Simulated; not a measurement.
AlB2:
```cif
data_AlB2
_chemical_formula_sum 'Al1 B2'
_space_group_name_H-M_alt 'P6/mmm'
_space_group_IT_number 191
_space_group_name_Hall '-P 6 2'
_cell_length_a 2.99772
_cell_length_b 2.99772
_cell_length_c 3.26342
_cell_angle_alpha 90.000
_cell_angle_beta 90.000
_cell_angle_gamma 120.000
loop_
_atom_site_label
_atom_site_type_symbol
_atom_site_symmetry_multiplicity
_atom_site_Wyckoff_symbol
_atom_site_fract_x
_atom_site_fract_y
_atom_site_fract_z
_atom_site_occupancy
Al1 Al 1 a 0.00000 0.00000 0.00000 1
B1 B 2 d 0.33333 0.66667 0.50000 1
```

Relaxed at zero pressure with PBEsol (plane waves, PAW).

Task: The volume is lowered by 6 % and shape and atoms relax at that volume. What pressure results, and how do the axes share the change?

Result: 12.9 GPa; a -1.7 %, b -1.7 %, c -2.8 %; the energy rises by 19 meV/atom.

Task: Give the new structure.

Result: 
Space group P6/mmm (No. 191); a = b = 2.9477 Å, c = 3.1726 Å, α = β = 90.00°, γ = 120.00°

| atom | site | symmetry | x | y | z |
|---|---|---|---|---|---|
| Al | 1a | 6/mmm | 0.0000 | 0.0000 | 0.0000 |
| B | 2d | -6m2 | 0.3333 | 0.6667 | 0.5000 |

The phase is kept; no other phase was compared at this pressure.

Symmetry was held in the PBEsol relaxation.

Potentials: the earlier of the program's two PAW sets. The files were generated under PBE; for other functionals the program regenerates the frozen cores, and for LDA and PBEsol the local potential too.
